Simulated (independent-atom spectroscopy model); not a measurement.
X-ray reflectivity of GaN / In₂O₃ / ZnO / BaTiO₃ / Si

Simulated: specular X-ray reflectivity by Parratt recursion with Névot-Croce roughness and Henke factors; no beam divergence or background; θ is the grazing angle of incidence, not 2θ. Photon energy 8047.8 eV; layers from the top.

```
 layer  density (g/cm³)  thickness (nm)  roughness of its top (nm)
   GaN              5.8              20                       0.47
 In₂O₃             6.22              27                       0.83
   ZnO             5.36            1.73                       0.58
BaTiO₃             5.42            21.4                       0.58
    Si             2.33       substrate                       0.93
```

(θ (°), log₁₀ R): (0.060, 0.00), (0.070, 0.00), (0.080, 0.00), (0.090, -0.01), (0.100, -0.01), (0.110, -0.01), (0.120, -0.01), (0.130, -0.01), (0.140, -0.01), (0.150, -0.01), (0.160, -0.01), (0.170, -0.01), (0.180, -0.01), (0.190, -0.01), (0.200, -0.02), (0.210, -0.02), (0.220, -0.02), (0.230, -0.02), (0.240, -0.02), (0.250, -0.02), (0.260, -0.03), (0.270, -0.03), (0.280, -0.03), (0.290, -0.04), (0.300, -0.05), (0.310, -0.06), (0.320, -0.08), (0.330, -0.15), (0.340, -0.36), (0.350, -0.88), (0.360, -0.93), (0.370, -0.96), (0.380, -1.09), (0.390, -0.99), (0.400, -0.96), (0.410, -1.10), (0.420, -1.23), (0.430, -1.26), (0.440, -1.36), (0.450, -1.60), (0.460, -1.70), (0.470, -1.59), (0.480, -1.59), (0.490, -1.81), (0.500, -2.08), (0.510, -1.94), (0.520, -1.74), (0.530, -1.72), (0.540, -1.87), (0.550, -2.02), (0.560, -1.98), (0.570, -1.89), (0.580, -1.92), (0.590, -2.09), (0.600, -2.29), (0.610, -2.27), (0.620, -2.13), (0.630, -2.12), (0.640, -2.27), (0.650, -2.58)

The reflectivity stays below one half from 0.34° on. Away from its ends the grid shows 5 minima deeper than 0.02 in log₁₀ R, and log₁₀ R is -2.6 at 0.65°.
